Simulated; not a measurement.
Relaxing Ta$_{6}$SbN$_{8}$

These are results of DFT PBE, scalar-relativistic, plane waves, PAW, not measurements. (420 eV cutoff, 4×5×5 k-mesh, shifted by half a step, Gaussian smearing of 0.10 eV, no spin polarisation)

What was changed: Sb on a Ta site beside a Ta vacancy, charge +0, atoms relaxed.

A cell with an odd number of electrons and no spin polarisation is a metal by construction and may be lower with spin. Spin-orbit coupling is left out, which matters for the bands and energies of heavy elements.

In a supercell of 15 atoms the defect feels its periodic images, and the cell reads as a metal on the mesh, so a level in the gap can't be told from a carrier in the bands.

Spin polarisation was left out.

Command:

```bash
dft run input.yaml --threads 4 --pin off --max-ram 10240MiB --backend cpu --events-out ev --progress --plain --runs-dir out
```

Input:

```yaml
crystal:
  lattice:
    - [0.0, 0.0, 5.7955432028]
    - [-2.9501846797, -5.1098697569, 0.0]
    - [5.9003693593, 0.0, 0.0]
  atoms:
    - { symbol: Sb, position: [0.25, 0.1666666667, 0.8333333333] }
    - { symbol: Ta, position: [0.25, 0.1666666667, 0.3333333333] }
    - { symbol: Ta, position: [0.75, 0.1666666667, 0.3333333333] }
    - { symbol: Ta, position: [0.25, 0.6666666667, 0.8333333333] }
    - { symbol: Ta, position: [0.75, 0.6666666667, 0.8333333333] }
    - { symbol: Ta, position: [0.25, 0.6666666667, 0.3333333333] }
    - { symbol: Ta, position: [0.75, 0.6666666667, 0.3333333333] }
    - { symbol: "N", position: [0.0, 0.0, 0.5] }
    - { symbol: "N", position: [0.5, 0.0, 0.5] }
    - { symbol: "N", position: [0.0, 0.0, 0.0] }
    - { symbol: "N", position: [0.5, 0.0, 0.0] }
    - { symbol: "N", position: [0.0, 0.5, 0.5] }
    - { symbol: "N", position: [0.5, 0.5, 0.5] }
    - { symbol: "N", position: [0.0, 0.5, 0.0] }
    - { symbol: "N", position: [0.5, 0.5, 0.0] }
basis:
  ecutwfc: 420
  xc_grid: 2
kpoints:
  mp_grid: { grid: [4, 5, 5], shift: [0.5, 0.0, 0.0] }
hamiltonian:
  xc: pbe
scf:
  occupations: { method: gaussian, width: 0.1 }
output:
  forces: true
  stress: false
  eigenvalues: true
  write_density: true
  write_potential: true
  elf: true
  volumetric_format: npy
relax:
  adjacent_minimum: "off"
  f_tol: 0.02
  max_steps: 60
```

F is the free energy.

Steps:

| step | F − F(1) (eV) | largest force component (eV/Å) |
| --- | --- | --- |
| 1 | 0.0000 | 2.548 |
| 2 | -1.1476 | 2.001 |
| 3 | -1.5764 | 0.536 |
| 4 | -1.6116 | 0.197 |
| 5 | -1.6197 | 0.031 |
| 6 | -1.6197 | 0.028 |
| 7 | -1.6198 | 0.000 |

Relaxed structure:

```
CELL_PARAMETERS angstrom
0.00000 0.00000 5.79554
-2.95018 -5.10987 0.00000
5.90037 0.00000 0.00000
ATOMIC_POSITIONS crystal
Sb 0.25000 0.16667 0.83333
Ta 0.25000 0.16065 0.33032
Ta 0.75000 0.14926 0.32463
Ta 0.25000 0.66968 0.83935
Ta 0.75000 0.67537 0.85074
Ta 0.25000 0.66968 0.33032
Ta 0.75000 0.67537 0.32463
N 0.99509 0.98390 0.46781
N 0.50491 0.98390 0.46781
N 0.99509 0.98390 0.01610
N 0.50491 0.98390 0.01610
N 0.99661 0.50000 0.50000
N 0.50339 0.50000 0.50000
N 0.99509 0.53219 0.01610
N 0.50491 0.53219 0.01610
```

Symmetry: P-6m2, No. 187, hexagonal system. The conventional cell has a = 5.900 Å, b = 5.900 Å, c = 5.796 Å, α = 90.00°, β = 90.00°, γ = 120.00°. Around Sb (site symmetry -6m2) lie 6 N at 2.38 Å. Around Ta (site symmetry mm2) lie 6 N at 2.18 to 2.27 Å. Ta (site symmetry mm2) has 6 N at 2.12 to 2.29 Å as nearest neighbours. N (site symmetry m) has 4 Ta at 2.12 to 2.18 Å and 1 Sb at 2.38 Å as nearest neighbours. Around N (site symmetry 3m) lie 6 Ta at 2.27 to 2.29 Å.

The run converged. The run took 18 s on 4 threads of Intel(R) Xeon(R) 6975P-C (Granite Rapids), with other jobs on the host, peak memory 0.72 GiB.